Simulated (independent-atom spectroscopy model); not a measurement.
# Ion backscattering of Ba₃Nb₂ZnO₉

Material: Ba₃Nb₂ZnO₉, density 6.226 g/cm³ (from a DFT-relaxed cell). Simulated ion backscattering from a thin film (Rutherford cross sections with L'Ecuyer screening, mean atomic weights, no energy loss or resonances); ideal resolution, and atoms about as light as the ion give no peak.

Input settings:

```yaml
task: "rbs"
elements: ["Ba", "Nb", "Zn", "O"]
counts: [3, 2, 1, 9]
density: 6.226   # g/cm^3
ion: "He"
ion_energy: 2.3   # MeV
scattering_angle: 165   # deg
```

Conditions: 2.3 MeV ⁴He ions, scattering angle 165°.

```
energy (keV)  assignment  relative intensity  kinematic factor  cross section (b/sr)
         842           O                 5.5            0.3659                0.0572
        1807          Zn                 9.6            0.7858                 0.902
        1941          Nb                35.8            0.8441                  1.69
        2051          Ba               100.0            0.8917                  3.15
```

Question: How do the shares of the listed intensity compare with the atomic fractions?

Answer: Ba: 66.3 % of the intensity, 20.0 % of the atoms; Nb: 23.7 % of the intensity, 13.3 % of the atoms; Zn: 6.3 % of the intensity, 6.7 % of the atoms; O: 3.6 % of the intensity, 60.0 % of the atoms. The Rutherford cross section grows roughly as Z².
